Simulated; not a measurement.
Starting cell, NbN (rock salt):

```
CELL_PARAMETERS angstrom
      0.00000     2.21059     2.21059
      2.21059     0.00000     2.21059
      2.21059     2.21059     0.00000
ATOMIC_POSITIONS crystal
  N  0.00000 0.00000 0.00000
  Nb 0.50000 0.50000 0.50000
```

In this cell atom 2 (Nb, nearest neighbour N at 2.211 Å; its periodic images, 3.1 Å or more away, move with it) is moved by s along Cartesian [110], unit vector (0.707, 0.707, 0.000); all other atoms and the cell stay fixed.

These are PBE (plane waves to 420 eV, PAW, scalar-relativistic) values and carry that method's errors. k mesh 15×15×15 (Γ-centred), Fermi-Dirac smearing 0.05 eV. The energy includes the smearing's −TS. With partly filled bands, energies and forces of such displacements shift with the k mesh and the smearing. NbN is run without spin polarisation. NbN was relaxed with its symmetry unable to fall. The PAW data are the program's earlier set. This is a high-temperature form of NbN. ΔE is measured from the undisplaced structure. The last digit holds for this mesh only.

| s (Å) | ΔE (meV/cell) |
|---|---|
| -0.440 | 836.6 |
| -0.352 | 511.2 |
| -0.264 | withheld |
| -0.176 | 111.5 |
| -0.088 | 25.7 |
| 0.000 | 0.0 |
| 0.088 | 25.7 |
| 0.176 | 111.5 |
| 0.264 | withheld |
| 0.352 | 511.2 |
| 0.440 | 836.6 |

Q: Fit an even polynomial form (powers 2, 4, 6) to the given rows and predict ΔE at s = -0.264.

A: Least squares on the 9 given rows: ΔE = (3344)·s² + (8562)·s⁴ + (-18140)·s⁶, in meV/cell with s in Å; root-mean-square residual 0.35 meV/cell. At -0.264 the fit gives 268.5 meV/cell; the calculation gives 272.2 meV/cell, so the interpolation is off by -3.7 (-1.4 %). The quadratic term alone would give 233.1 meV/cell.

(A displaced cell: forces are minus the slopes of the energy, force constants its curvatures, and phonons follow from these.)
